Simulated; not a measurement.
WN:
```
WN
1.0
    2.82283     0.00000     0.00000
   -1.41142     2.44464     0.00000
    0.00000     0.00000     5.75386
W N
2 2
Direct
  0.00000   0.00000   0.00000
  0.00000   0.00000   0.50000
  0.33333   0.66667   0.25000
  0.66667   0.33333   0.75000
```

Relaxed with PBEsol. Special points in fractions of this cell's reciprocal vectors: Γ (0.000, 0.000, 0.000); M (0.500, 0.000, 0.000); K (0.333, 0.333, 0.000); A (0.000, 0.000, 0.500); L (0.500, 0.000, 0.500); H (0.333, 0.333, 0.500).

Problem. List the band energies nearest the Fermi level at these points for plane-wave PAW PBEsol with spin–orbit coupling.

Solution. In eV from the Fermi level; about four levels below and three above (degenerate sets whole), none deeper than 8.9 eV; points with the same levels are listed once.

| k | below | above |
|---|---|---|
| Γ | -1.03 -1.03 -1.02 -1.02 | 1.02 1.02 1.98 1.98 |
| M | -3.74 -3.74 -3.62 -3.62 | 1.07 1.07 2.73 2.73 |
| K | -0.47 -0.47 -0.09 -0.09 | 0.78 0.78 3.21 3.21 |
| A | -0.38 -0.38 -0.38 -0.38 | 3.01 3.01 3.01 3.01 |
| L | -3.74 -3.74 -3.74 -3.74 | 2.59 2.59 2.59 2.59 |
| H | -2.00 -2.00 -1.92 -1.92 | 1.44 1.44 1.61 1.61 |

Space group P6_3/mmc (NiAs type). The start of the workflow was typed in or built on a structure type; neither database checked (COD, Materials Project) lists it. COD files the formula under space group No. 187, 225, so this cell is another polymorph or a model. Whether it is the stable phase at ambient conditions was not checked. The PBEsol relaxation kept the symmetry of its start; of distortions, only those at the zone centre were tested. The workflow began spin-polarised and lost its moments.

Potentials: the earlier of the program's two PAW sets. The files were generated under PBE; for other functionals the program regenerates the frozen cores, and for LDA and PBEsol the local potential too.
